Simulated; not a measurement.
SiO$_{2}$:
```
SiO2
1.0
    3.99110    -4.32227     0.00000
    3.99110     4.32227     0.00000
    0.00000     0.00000     4.70184
Si O
4 8
Cartesian
  6.48509  -1.38518   1.72023
  1.49712   1.38518   4.07114
  6.48509   1.38518   2.98161
  1.49712  -1.38518   0.63069
  2.47136  -1.79193   1.84621
  5.51085   1.79193   4.19713
  2.47136   1.79193   2.85563
  5.51085  -1.79193   0.50471
  2.01590   0.00000   0.00000
  5.96631   0.00000   2.35092
  3.99110   3.11430   1.17546
  3.99110  -3.11430   3.52638
```

Relaxed with LDA. Special points in fractions of this cell's reciprocal vectors: Γ (0.000, 0.000, 0.000); Y (-0.500, 0.500, 0.000); C0 (-0.463, 0.537, 0.000); Σ0 (0.463, 0.463, 0.000); Z (0.000, 0.000, 0.500); A0 (0.463, 0.463, 0.500); E0 (-0.463, 0.537, 0.500); T (-0.500, 0.500, 0.500); S (0.000, 0.500, 0.000); R (0.000, 0.500, 0.500).

Q: List the band energies nearest the valence-band maximum at these points for LDA in a plane-wave PAW code.

A: In eV from the valence-band maximum; about four levels below and three above (degenerate sets whole), none deeper than 8.9 eV; points with the same levels are listed once.

| k | below | above |
|---|---|---|
| Γ | -0.92 -0.67 -0.49 0.00 | 5.53 8.74 8.79 |
| Y | -1.12 -0.61 -0.26 -0.14 | 7.87 8.02 8.33 |
| C0 | -1.12 -0.62 -0.26 -0.15 | 7.88 7.91 8.38 |
| Z | -0.61 -0.61 -0.29 -0.29 | 7.78 7.78 9.45 9.45 |
| A0 | -0.72 -0.72 -0.49 -0.49 | 8.71 8.71 8.99 8.99 |
| T | -0.72 -0.72 -0.49 -0.49 | 8.70 8.70 9.02 9.02 |
| S | -0.83 -0.66 -0.48 -0.38 | 6.94 7.41 8.43 |
| R | -0.75 -0.75 -0.53 -0.53 | 8.34 8.34 8.98 8.98 |

Space group C222_1. The first step of the workflow began from a Materials Project structure, measured or hypothetical; the Crystallography Open Database files this formula in space group No. 20, but the cells were not matched. It is not the phase usual at ambient conditions (space group No. 92, 152, 154). The cell was relaxed with LDA under the symmetry of its start; whether a distortion lowers the energy is not shown.

Potentials: the later of the program's two PAW sets.
